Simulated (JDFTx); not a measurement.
An input for JDFTx (a modified build) (Na(0001), linear PCM (GLSSA13), water, 1 M KCl; bohr, hartree) and the course of its log:

```
lattice \
  6.9707654147 3.4853827073 0.0000000000 \
  0.0000000000 6.0368599482 0.0000000000 \
  0.0000000000 0.0000000000 47.9990435655
coords-type Lattice
ion Na 0.6666666668 0.6666666668 -0.1851138780 0
ion Na 0.0000000002 0.0000000002 -0.0617046260 0
ion Na 0.6666666668 0.6666666668 0.0617046260 0
ion Na 0.0000000002 0.0000000002 0.1851138780 0
ion-species pseudo/na_pbe_v1.5.upf
elec-cutoff 20 100
elec-ex-corr gga-PBE
coulomb-interaction Slab 001
coulomb-truncation-embed 0 0 0
kpoint-folding 6 6 1
elec-smearing Fermi 0.01
elec-n-bands 28
electronic-scf nIterations 100 energyDiffThreshold 1e-08
fluid LinearPCM
pcm-variant GLSSA13
fluid-solvent H2O
fluid-cation K+ 1
fluid-anion Cl- 1
fluid-minimize nIterations 400 knormThreshold 1e-11
wavefunction read vac.wfns
elec-initial-eigenvals vac.eigenvals
dump-name f0.$VAR
dump End State Ecomponents EigStats BandEigs Forces ElecDensity IonicPositions Fillings Kpoints Dtot FluidDebug BoundCharge FluidDensity
```

```
[one cycle in 5 is shown, and the last three; fluid-solver lines are left out]
	FillingsUpdate:  mu: -0.083311910  nElectrons: 36.000000
SCF: Cycle:  0   F: -190.691102259502713   dF: -1.062e-03   |Residual|: 3.200e-03   |deigs|: 1.038e-03
	FillingsUpdate:  mu: -0.062148212  nElectrons: 36.000000
SCF: Cycle:  5   F: -190.691511018577188   dF: +6.546e-04   |Residual|: 3.166e-03   |deigs|: 1.137e-02
	FillingsUpdate:  mu: -0.055261268  nElectrons: 36.000000
SCF: Cycle: 10   F: -190.685684731877274   dF: -3.486e-03   |Residual|: 8.726e-03   |deigs|: 3.539e-03
	FillingsUpdate:  mu: -0.077005030  nElectrons: 36.000000
SCF: Cycle: 15   F: -190.691383122711898   dF: +7.745e-04   |Residual|: 2.608e-03   |deigs|: 3.864e-03
	FillingsUpdate:  mu: -0.065250642  nElectrons: 36.000000
SCF: Cycle: 20   F: -190.692852430187514   dF: -1.561e-04   |Residual|: 1.653e-03   |deigs|: 3.638e-03
	FillingsUpdate:  mu: -0.062794450  nElectrons: 36.000000
SCF: Cycle: 25   F: -190.693681507564833   dF: -6.010e-03   |Residual|: 2.323e-03   |deigs|: 5.437e-03
	FillingsUpdate:  mu: -0.062988594  nElectrons: 36.000000
SCF: Cycle: 30   F: -190.693080766087576   dF: +1.034e-04   |Residual|: 2.059e-03   |deigs|: 3.422e-03
	FillingsUpdate:  mu: -0.063137169  nElectrons: 36.000000
SCF: Cycle: 35   F: -190.693254215765336   dF: -2.057e-04   |Residual|: 1.944e-03   |deigs|: 9.800e-04
	FillingsUpdate:  mu: -0.062628180  nElectrons: 36.000000
SCF: Cycle: 40   F: -190.693005362808577   dF: -3.092e-04   |Residual|: 1.363e-03   |deigs|: 1.441e-03
	FillingsUpdate:  mu: -0.062334962  nElectrons: 36.000000
SCF: Cycle: 45   F: -190.692951246540503   dF: +1.461e-04   |Residual|: 1.479e-03   |deigs|: 1.473e-03
	FillingsUpdate:  mu: -0.062681522  nElectrons: 36.000000
SCF: Cycle: 50   F: -190.692767990442576   dF: +1.953e-04   |Residual|: 1.572e-03   |deigs|: 1.057e-03
	FillingsUpdate:  mu: -0.061311092  nElectrons: 36.000000
SCF: Cycle: 55   F: -190.693019191807082   dF: +1.423e-04   |Residual|: 2.438e-03   |deigs|: 6.829e-04
	FillingsUpdate:  mu: -0.063155776  nElectrons: 36.000000
SCF: Cycle: 60   F: -190.692918707192376   dF: -1.352e-05   |Residual|: 1.661e-03   |deigs|: 6.341e-04
	FillingsUpdate:  mu: -0.064172060  nElectrons: 36.000000
SCF: Cycle: 65   F: -190.692960472797040   dF: -2.110e-05   |Residual|: 1.702e-03   |deigs|: 1.667e-04
	FillingsUpdate:  mu: -0.060696546  nElectrons: 36.000000
SCF: Cycle: 70   F: -190.692755217605992   dF: -3.587e-06   |Residual|: 2.081e-03   |deigs|: 1.670e-04
	FillingsUpdate:  mu: -0.061604852  nElectrons: 36.000000
SCF: Cycle: 75   F: -190.692729055090581   dF: -1.599e-03   |Residual|: 1.731e-03   |deigs|: 3.892e-03
	FillingsUpdate:  mu: -0.061896564  nElectrons: 36.000000
SCF: Cycle: 80   F: -190.693176154688700   dF: +1.162e-04   |Residual|: 2.015e-03   |deigs|: 7.050e-04
	FillingsUpdate:  mu: -0.060380456  nElectrons: 36.000000
SCF: Cycle: 85   F: -190.691794190566526   dF: -5.854e-05   |Residual|: 2.848e-03   |deigs|: 8.312e-03
	FillingsUpdate:  mu: -0.062010072  nElectrons: 36.000000
SCF: Cycle: 90   F: -190.693175511449112   dF: +5.510e-07   |Residual|: 1.686e-03   |deigs|: 5.068e-04
	FillingsUpdate:  mu: -0.061771425  nElectrons: 36.000000
SCF: Cycle: 95   F: -190.693162319025532   dF: -9.120e-04   |Residual|: 2.000e-03   |deigs|: 5.843e-03
	FillingsUpdate:  mu: -0.061717603  nElectrons: 36.000000
SCF: Cycle: 97   F: -190.693060952397076   dF: -2.726e-04   |Residual|: 1.604e-03   |deigs|: 1.967e-03
	FillingsUpdate:  mu: -0.061607200  nElectrons: 36.000000
SCF: Cycle: 98   F: -190.693102501247523   dF: -4.155e-05   |Residual|: 1.932e-03   |deigs|: 1.536e-03
	FillingsUpdate:  mu: -0.058653738  nElectrons: 36.000000
SCF: Cycle: 99   F: -190.688471047301761   dF: +4.631e-03   |Residual|: 6.177e-03   |deigs|: 5.363e-03
SCF: None of the convergence criteria satisfied after 100 iterations.
IonicMinimize: Iter:   0  F: -190.688471047301761  |grad|_K:  0.000e+00
IonicMinimize: Converged (|grad|_K<1.000000e-04).
```

This run gave no converged result. The electronic loop ended without meeting its threshold, so the last energy, levels and forces aren't results.
